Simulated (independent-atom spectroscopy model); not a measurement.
Simulated: angle-resolved photoelectron peak ratio of a uniform film on a substrate, with effective attenuation lengths from TPP-2M inelastic mean free paths (nominal band gaps) corrected for elastic scattering by the single-scattering albedo, Dirac-Hartree-Slater cross sections, magic-angle geometry in the dipole approximation. Angles are from the surface normal. Film GaN (5.59 g/cm³) on Si (2.33 g/cm³), photon energy 9251.7 eV, peaks Ga 2s (film) and Si 1s (substrate).

Attenuation lengths: 10.0 nm for the film peak in the film, 9.43 nm for the substrate peak in the film and 12.1 nm in the substrate.

Question: The model is R = R∞·[1 − exp(−d/(L_f cos θ))]/exp(−d/(L_s cos θ)), with L_f and L_s the lengths of the film and substrate peaks in the film, and R∞ = 0.8018 the ratio of the two bulk signals. How thick is the film?

| emission angle (°) | film/substrate ratio |
| --- | --- |
| 0 | 0.140 |
| 10 | 0.142 |
| 20 | 0.150 |
| 30 | 0.164 |
| 40 | 0.188 |
| 45 | 0.206 |
| 50 | 0.229 |
| 55 | 0.262 |

Answer: d = 1.6 nm. At normal emission 1 − exp(−d/L_f) = 0.147 and exp(−d/L_s) = 0.844, which gives R ≈ 0.140.
